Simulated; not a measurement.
LiTaO3 (LiNbO3 type, space group R3c)

```yaml
crystal:
  lattice:
    - [2.59590, 1.49875, 4.64067]
    - [-2.59590, 1.49875, 4.64067]
    - [0.00000, -2.99749, 4.64067]
  atoms:
    - { symbol: Li, position: [0.70567, 0.70567, 0.70567] }
    - { symbol: Li, position: [0.20567, 0.20567, 0.20567] }
    - { symbol: Ta, position: [0.98777, 0.98777, 0.98777] }
    - { symbol: Ta, position: [0.48777, 0.48777, 0.48777] }
    - { symbol: O, position: [0.62568, 0.86923, 0.26136] }
    - { symbol: O, position: [0.86923, 0.26136, 0.62568] }
    - { symbol: O, position: [0.26136, 0.62568, 0.86923] }
    - { symbol: O, position: [0.76136, 0.36923, 0.12568] }
    - { symbol: O, position: [0.36923, 0.12568, 0.76136] }
    - { symbol: O, position: [0.12568, 0.76136, 0.36923] }
```

These are PBE (plane waves to 420 eV, PAW, scalar-relativistic) values and carry that method's errors. Harmonic phonons by density-functional perturbation theory on a 6×6×6 k mesh, in cm⁻¹; i marks imaginary ones, q is in fractions of the reciprocal vectors of the cell shown, and the three acoustic modes at Γ are left out. The non-analytic (LO-TO) term is not included, so polar modes at Γ have their transverse values. LiTaO3 is run without spin polarisation. LiTaO3 was relaxed with its symmetry unable to fall. Spin-orbit coupling is left out, though Ta is heavy.

Q: Does any mode at Γ come out imaginary?

A: No imaginary mode at these points (lowest 134 cm⁻¹ at Γ); other wave vectors were not tested.

Q: Predict the phonon wavenumbers at Γ.

A: 
```json
[
 {"q": "Γ", "wavenumbers (cm⁻¹)": "134 (×2), 170, 192 (×2), 200, 239, 241 (×2), 270, 297 (×2), 334 (×2), 345, 348 (×2), 369, 439, 440 (×2), 561 (×2), 574, 640 (×2), 883"}
]
```
